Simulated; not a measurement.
HgSe (zinc blende, F-43m) at seven volumes, plane-wave PAW r²SCAN, scaled uniformly. One row is withheld.

| V (Å³/atom) | P (GPa) |
|---|---|
| 26.890 | 5.97 |
| 27.777 | ? |
| 28.663 | 1.65 |
| 29.550 | 0.00 |
| 30.436 | -1.38 |
| 31.323 | -2.53 |
| 32.209 | -3.49 |

Problem. Fit the shown pressures and predict the withheld one.

Solution. P = (3/2)B₀(x^(7/2) − x^(5/2))[1 + (3/4)(B′ − 4)(x − 1)] with x = (V₀/V)^(2/3). Least squares on the six rows gives V₀ = 29.550 Å³/atom, B₀ = 50.1 GPa, B′ = 4.94. At V = 27.777, x = 1.0421 and P = 3.61 GPa. The run itself gave 3.61 GPa.

Symmetry was held in the r²SCAN relaxation; of distortions, only those at the zone centre were tested. Spin–orbit coupling is left out wherever it is not named.

Potentials: the later of the program's two PAW sets.
